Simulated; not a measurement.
Data:

NbB2:
```cif
data_B2Nb
_chemical_formula_sum 'Nb1 B2'
_space_group_name_H-M_alt 'P 1'
_space_group_IT_number 1
_cell_length_a 3.81511
_cell_length_b 3.81511
_cell_length_c 3.81511
_cell_angle_alpha 129.882
_cell_angle_beta 129.882
_cell_angle_gamma 73.596
loop_
_space_group_symop_operation_xyz
  'x, y, z'
loop_
_atom_site_label
_atom_site_type_symbol
_atom_site_fract_x
_atom_site_fract_y
_atom_site_fract_z
_atom_site_occupancy
Nb1 Nb 0.00000 0.00000 0.00000 1
B1 B 0.36950 0.36950 0.00000 1
B2 B 0.63050 0.63050 0.00000 1
```

This is the PBEsol-relaxed structure.

Task: All from the unnamed program at the PBEsol level (PAW), unless another level is named. Give the electronic character.

Result: metallic (no gap).

Task: Predict the density of states at the Fermi level.

Result: 0.39 states/eV per atom (mean over ±0.08 eV).

Task: Give the formation energy from the elements (no fitted shifts).

Result: 0.19 eV/atom.

Task: What about the gap with spin–orbit coupling?

Result: none (metallic).

Space group I4/mmm (MoSi2 or CaC2 type). The cell is a constructed one: a structure type filled with these elements; neither database checked (COD, Materials Project) lists it. COD files the formula under space group No. 191, so this cell is another polymorph or a model. Its standing as an ambient phase is unchecked. The PBEsol relaxation kept the symmetry of its start; of distortions, only those at the zone centre were tested. The run is not spin-polarised. The references are the lowest solids computed at this level, not always the standard phases. Scalar-relativistic: spin–orbit coupling is off unless named, which matters more the heavier the elements.

Potentials: the earlier of the program's two PAW sets. The files were generated under PBE; for other functionals the program regenerates the frozen cores, and for LDA and PBEsol the local potential too.
